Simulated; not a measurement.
Formation energies at 0 K from PBEsol in a plane-wave PAW code, against the elements in the same set-up, with no fitted corrections:

| phase | ΔH_f (eV/atom) |
|---|---|
| Mo2N, anti-anatase | -0.405 |
| MoN, P6_3mc (Mo on 6c, Mo on 2a, N on 6c, N on 2b) | -0.596 |
| MoN2, R3m (Mo on 3a, N on 3a, N on 3a) | 0.353 |

Q: Is MoN2, R3m (Mo on 3a, N on 3a, N on 3a) stable against these phases and the elements?

A: The lowest competing mixture is 0.67 MoN + 0.33 N (fractions of atoms) at -0.397 eV/atom, so it lies 751 meV/atom above it and would decompose. The full set behind this holds at least three quarters of the ordered compounds of these elements in the selection from the Crystallography Open Database that was checked; others could change the result.

Spin orders computed, not proven ground states: MoN2, R3m (Mo on 3a, N on 3a, N on 3a) ferromagnetic. Typed or built starts, not in the databases checked: MoN2, R3m (Mo on 3a, N on 3a, N on 3a). Standing as an ambient phase not checked: Mo2N, anti-anatase; MoN, P6_3mc (Mo on 6c, Mo on 2a, N on 6c, N on 2b). Weakly bound layers, chains or molecules computed without a dispersion correction, so cells and soft constants are ill determined: MoN2, R3m (Mo on 3a, N on 3a, N on 3a). All cells were relaxed under the symmetry of their starts (and spin orders); stability against distortions was not tested throughout. Named crystals with no word on spin ran without spin polarisation. Spin–orbit coupling is left out wherever it is not named.

Potentials: the earlier of the program's two PAW sets. The files were generated under PBE; for other functionals the program regenerates the frozen cores, and for LDA and PBEsol the local potential too.

Formation energies count from the lowest solids of the elements computed at the same level, not from gases.
